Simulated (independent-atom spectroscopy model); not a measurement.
Angle-resolved photoemission from 4.7 nm AlN on InP

Calculated: angle-resolved photoelectron peak ratio of a uniform film on a substrate, with effective attenuation lengths from TPP-2M inelastic mean free paths (nominal band gaps) corrected for elastic scattering by the single-scattering albedo, Dirac-Hartree-Slater cross sections, magic-angle geometry in the dipole approximation. Angles are from the surface normal. Film AlN (3.16 g/cm³) on InP (4.81 g/cm³), photon energy 1486.7 eV, peaks N 1s (film) and In 3d5/2 (substrate).

Attenuation lengths: 2.28 nm for the film peak in the film, 2.20 nm for the substrate peak in the film and 1.98 nm in the substrate.

The ratio is R = R∞·[1 − exp(−d/(L_f cos θ))]/exp(−d/(L_s cos θ)), with L_f and L_s the first two lengths and R∞ = 0.3688 the ratio of the bulk signals, which holds the third.

```tsv
emission angle (°)	film/substrate ratio
0	2.73
10	2.83
20	3.19
30	3.95
40	5.60
45	7.17
50	9.84
55	14.9
```
